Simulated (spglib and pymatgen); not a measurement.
**AlRu in Pm-3m**

Space group Pm-3m (No. 221); a = b = c = 2.9825 Å, α = β = γ = 90.00°

```json
[
 {"atom": "Al", "site": "1a", "symmetry": "m-3m", "x": "0.0000", "y": "0.0000", "z": "0.0000"},
 {"atom": "Ru", "site": "1b", "symmetry": "m-3m", "x": "0.5000", "y": "0.5000", "z": "0.5000"}
]
```

In a 2×2×2 supercell of the conventional cell, repeated periodically, the Ru atom at (0.5000, 0.5000, 0.5000) of the first cell is removed; no atom relaxes.

Q: Which space group has the crystal after this change?

A: Cubic, point group m-3m (order 48, from 48), Pearson symbol cP15. Sites in one of the equivalent settings:

Space group Pm-3m (No. 221); a = b = c = 5.965 Å, α = β = γ = 90.00°

```
atom  site  symmetry       x       y       z
----  ----  --------  ------  ------  ------
Al      8g       .3m  0.2500  0.2500  0.2500
Ru      3d    4/mm.m  0.0000  0.0000  0.5000
Ru      3c    4/mm.m  0.0000  0.5000  0.5000
Ru      1b      m-3m  0.5000  0.5000  0.5000
```

Coordinates from mp-542569 of the Materials Project (computed, not measured). (spglib and pymatgen; tolerance 0.01 Å.)
